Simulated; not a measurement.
Starting cell, SiSe2 (SiS2 type, space group Ibam):

```yaml
crystal:
  lattice:
    - [-3.15068, 4.65079, 2.92779]
    - [3.15068, -4.65079, 2.92779]
    - [3.15068, 4.65079, -2.92779]
  atoms:
    - { symbol: Se, position: [0.87171, 0.79484, 0.66655] }
    - { symbol: Se, position: [0.37171, 0.70516, 0.07686] }
    - { symbol: Se, position: [0.62829, 0.29484, 0.92314] }
    - { symbol: Se, position: [0.12829, 0.20516, 0.33345] }
    - { symbol: Si, position: [0.75000, 0.75000, 0.00000] }
    - { symbol: Si, position: [0.25000, 0.25000, 0.00000] }
```

In this cell atom 6 (Si, nearest neighbour Se at 2.289 Å; its periodic images, 5.9 Å or more away, move with it) is moved by s along Cartesian [110], unit vector (0.707, 0.707, 0.000); all other atoms and the cell stay fixed.

Method: PBEsol (plane waves to 420 eV, PAW, scalar-relativistic). k mesh 6×6×6 (Γ-centred), Fermi-Dirac smearing 0.05 eV. Energies are smeared free energies. Compression counts positive. F∥ is the force on the atom along that direction. F⊥ is the part of the force across the line. SiSe2 was relaxed with its symmetry unable to fall. ΔE is measured from the undisplaced structure.

| s (Å) | ΔE (meV/cell) | P (GPa) | |F⊥| (eV/Å) | F∥ (eV/Å) |
|---|---|---|---|---|
| -0.460 | 1448 | 2.29 | 4.688 | 6.581 |
| -0.368 | 911 | 1.44 | 2.915 | 5.112 |
| -0.276 | 505 | 0.80 | 1.603 | 3.730 |
| -0.184 | 222 | 0.35 | 0.703 | 2.432 |
| -0.092 | 55 | 0.09 | 0.178 | 1.199 |
| 0.000 | 0 | 0.01 | 0.000 | 0.000 |
| 0.092 | 55 | 0.09 | 0.178 | -1.199 |
| 0.184 | 222 | 0.35 | 0.703 | -2.432 |
| 0.276 | 505 | 0.80 | 1.603 | -3.730 |
| 0.368 | 911 | 1.44 | 2.915 | -5.112 |
| 0.460 | 1448 | 2.29 | 4.688 | -6.581 |

Derived quantities:

```
Quantity                                                                                                                                                Value
--------------------------------------------------------  ---------------------------------------------------------------------------------------------------
Energy at s = 0.460 Å                                                                                                                           1448 meV/cell
Force along the line at s = -0.460 Å                                                                                                                6.58 eV/Å
Symmetry of the curve                                                                                                           even: the same for both signs
Shape of the curve                                                                             a single well with its minimum at or next to zero displacement
Force constant k = d²E/ds² at s = 0 (finite differences)                                                                                           13.0 eV/Å²
Harmonic estimate at the end of the scan                  ½ks² = 1372 meV/cell against the computed 1448 meV/cell, so the well is stiffer than harmonic there
```

(A displaced cell: forces are minus the slopes of the energy, force constants its curvatures, and phonons follow from these.)
